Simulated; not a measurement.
In LDA (plane waves, PAW), BaO2 in the MoSi2 or CaC2 type structure (I4/mmm) relaxes to a = 3.734 Å, c = 6.640 Å. Its formation energy from the elements is -2.06 eV/atom, with no fitted shifts.

It is gapped at this level: 1.93 eV (direct). The valence maximum lies at M and the conduction minimum at M. The electron mass is 0.42, 0.42, 1.5 mₑ (principal values).

The bulk modulus is 906 kbar. The relaxed-ion elastic constants in GPa are C11 = 150, C12 = 85.1, C13 = 39.8, C33 = 188, C44 = 33.9, C66 = 62.1. The elastic constants imply a Debye temperature near 362 K. Perturbation theory gives ε∞ = 3.61 (xx = yy), 3.93 (zz). Letting the ions move raises it to ε0 = 14.8 (xx = yy), 12.9 (zz). Born charges are Ba +2.93, O -1.47 e. The phonon dispersion is stable (no imaginary branch). Without the LO–TO term the highest mode at Γ lies at 943 cm^-1.

The workflow started from a Materials Project entry (that database holds measured and hypothetical structures alike); the Crystallography Open Database files this formula in space group No. 139, but the cells were not matched. Whether it is the stable phase at ambient conditions was not checked. The LDA relaxation kept the symmetry of its start. The references are the lowest solids computed at this level, not always the standard phases (solids in place of the gases). Scalar-relativistic: spin–orbit coupling is off unless named, which matters more the heavier the elements.

Potentials: the later of the program's two PAW sets.
